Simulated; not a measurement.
Mg2Si:
```xyz
3
Lattice="0.0000 3.1690 3.1690 3.1690 0.0000 3.1690 3.1690 3.1690 0.0000" Properties=species:S:1:pos:R:3 pbc="T T T"
Si     0.0000     0.0000     0.0000
Mg     1.5845     1.5845     1.5845
Mg     4.7535     4.7535     4.7535
```

Tensor components refer to the Cartesian frame of this cell.

Problem. Give the high-frequency dielectric tensor and the Born effective charge tensors of the independent atoms from DFPT, plane-wave PAW r²SCAN.

Solution. 
ε∞:
```
12.8  0.00  0.00
0.00  12.8  0.00
0.00  0.00  12.8
```
Z* of atom 1 (Si), rows: field, columns: displacement, in e:
```
-3.60   0.00   0.00
 0.00  -3.60   0.00
 0.00   0.00  -3.60
```
Z* of atom 2 (Mg), rows: field, columns: displacement, in e:
```
1.80  0.00  0.00
0.00  1.80  0.00
0.00  0.00  1.80
```

Static charges for comparison (Bader): Si1 -3.11, Mg2 +1.56 e. Born charges measure polarisation by displacement and can exceed these by far.

Space group Fm-3m (fluorite or antifluorite type). Symmetry was held in the r²SCAN relaxation.

Potentials: the later of the program's two PAW sets.
